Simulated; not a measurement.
Mo2Cl2N:
```
CELL_PARAMETERS angstrom
      3.14783     0.00000     0.00000
     -1.57391     2.72610     0.00000
      0.00000     0.00000    38.00000
ATOMIC_POSITIONS crystal
  Cl 0.00000 0.00000 0.42146
  Mo 0.66667 0.33333 0.47069
  N  0.00000 0.00000 0.50000
  Mo 0.33333 0.66667 0.52931
  Cl 0.00000 0.00000 0.57854
```
Free-standing layer in the xy plane with vacuum along z and no interaction between images.

Relaxed with PBE. Special points in fractions of this cell's reciprocal vectors: Γ (0.000, 0.000, 0.000); M (0.500, 0.000, 0.000); K (0.333, 0.333, 0.000).

Question: List the band energies nearest the Fermi level at these points for plane-wave PAW PBE with spin–orbit coupling.

Answer: In eV from the Fermi level; about four levels below and three above (degenerate sets whole), none deeper than 8.9 eV; points with the same levels are listed once.

| k | below | above |
|---|---|---|
| Γ | -0.75 -0.75 -0.72 -0.72 | 0.47 0.47 0.98 0.98 |
| M | -3.61 -3.61 -0.02 -0.02 | 0.35 0.35 0.44 0.44 |
| K | -2.21 -2.21 -2.12 -2.12 | 0.06 0.06 0.33 0.33 0.33 0.33 |

Space group P-3m1 (M2XT2 MXene (hcp sites)-type). The layer was typed in or built on a layer type; whether it exists free-standing was not checked. Symmetry was held in the PBE relaxation; its stability against distortions is not shown here. The workflow began spin-polarised and lost its moments.

Potentials: the later of the program's two PAW sets.
